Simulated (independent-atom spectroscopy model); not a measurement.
## Angle-resolved photoemission from 1.3 nm PbS on Si

Model calculation of the angle-resolved photoelectron peak ratio of a uniform film on a substrate, with effective attenuation lengths from TPP-2M inelastic mean free paths (nominal band gaps) corrected for elastic scattering by the single-scattering albedo, Dirac-Hartree-Slater cross sections, magic-angle geometry in the dipole approximation. Angles are from the surface normal. Film PbS (7.41 g/cm³) on Si (2.33 g/cm³), photon energy 1486.7 eV, peaks Pb 4d5/2 (film) and Si 2s (substrate).

Attenuation lengths: 1.83 nm for the film peak in the film, 2.19 nm for the substrate peak in the film and 2.75 nm in the substrate.

The ratio is R = R∞·[1 − exp(−d/(L_f cos θ))]/exp(−d/(L_s cos θ)), with L_f and L_s the first two lengths and R∞ = 3.406 the ratio of the bulk signals, which holds the third.

```
emission angle (°)  film/substrate ratio
                 0                  3.13
                10                  3.20
                20                  3.40
                30                  3.78
                40                  4.47
                45                  5.00
                50                  5.74
                55                  6.81
```
